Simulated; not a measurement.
NiO (nearly rock salt), relaxed with PBEsol (plane waves, PAW): a = b = 2.924 Å, c = 7.088 Å, α = β = 90.00°, γ = 120.00°.

```
Quantity                                                Value
--------------------------------  ---------------------------
gap (eV)                                                 0.73
ΔH_f (eV/atom)                                          -0.60
B₀ by P(V) fit (GPa)                                      222
electron conductivity mass (mₑ)                          0.90
spin order, net moment (μB/atom)  antiferromagnetic; net 0.00
```

Task: The same phase is relaxed and computed with r²SCAN in the same code. What are the cell and these values now?

Result: a = b = 2.9492 Å, c = 7.1929 Å, α = β = 90.00°, γ = 120.00°.

* **gap (eV)**: 2.39
* **ΔH_f (eV/atom)**: -1.15
* **B₀ by P(V) fit (GPa)**: 217
* **electron conductivity mass (mₑ)**: 1.1
* **spin order, net moment (μB/atom)**: antiferromagnetic; net 0.00

Spin orders computed, not proven ground states: NiO, nearly rock salt with PBEsol antiferromagnetic; NiO, nearly rock salt with r²SCAN antiferromagnetic. All cells were relaxed under the symmetry of their starts (and spin orders); stability against distortions was not tested throughout. Cells of antiferromagnets are given as chemical subcells. No Hubbard U is applied.

Potentials: the earlier of the program's two PAW sets. The files were generated under PBE; for other functionals the program regenerates the frozen cores, and for LDA and PBEsol the local potential too.

The program is a plane-wave DFT code.

Formation energies count from the lowest solids of the elements computed at the same level, not from gases.
